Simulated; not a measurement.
Here is the system:

V2CdO6:
```cif
data_CdO6V2
_chemical_formula_sum 'V2 Cd1 O6'
_space_group_name_H-M_alt 'P 1'
_space_group_IT_number 1
_cell_length_a 5.34552
_cell_length_b 5.34552
_cell_length_c 7.10503
_cell_angle_alpha 79.098
_cell_angle_beta 100.902
_cell_angle_gamma 140.963
loop_
_space_group_symop_operation_xyz
  'x, y, z'
loop_
_atom_site_label
_atom_site_type_symbol
_atom_site_fract_x
_atom_site_fract_y
_atom_site_fract_z
_atom_site_occupancy
V1 V 0.24172 0.75828 0.17682 1
V2 V 0.75828 0.24172 0.82318 1
Cd1 Cd 0.00000 0.00000 0.50000 1
O1 O 0.09710 0.90290 0.24640 1
O2 O 0.90290 0.09710 0.75360 1
O3 O 0.24120 0.75880 0.89546 1
O4 O 0.75880 0.24120 0.10454 1
O5 O 0.36841 0.63159 0.37180 1
O6 O 0.63159 0.36841 0.62820 1
```

This is the PBEsol-relaxed structure.

Task: All from plane-wave PAW PBEsol, unless another level is named. Estimate the hole effective mass.

Result: 1.3, 3.1, 8.4 mₑ (principal values).

Task: Give the HSE06 gap on the PBEsol cell.

Result: 4.10 eV.

Task: Predict the weight of the conduction-edge state by species (Voronoi cells).

Result: V 75 %, O 21 %, Cd 4 %.

Task: What about the weight of the valence-edge state by species (Voronoi cells)?

Result: O 92 %, Cd 6 %, V 2 %.

Space group C2/m. The first step of the workflow began from a Materials Project structure, measured or hypothetical; the Crystallography Open Database files this formula in space group No. 12, but the cells were not matched. Whether it is the stable phase at ambient conditions was not checked. The cell was relaxed with PBEsol under the symmetry of its start; whether a distortion lowers the energy is not shown. No spin polarisation was allowed. No Hubbard U is applied. Scalar-relativistic: spin–orbit coupling is off unless named, which matters more the heavier the elements.

Potentials: the later of the program's two PAW sets.
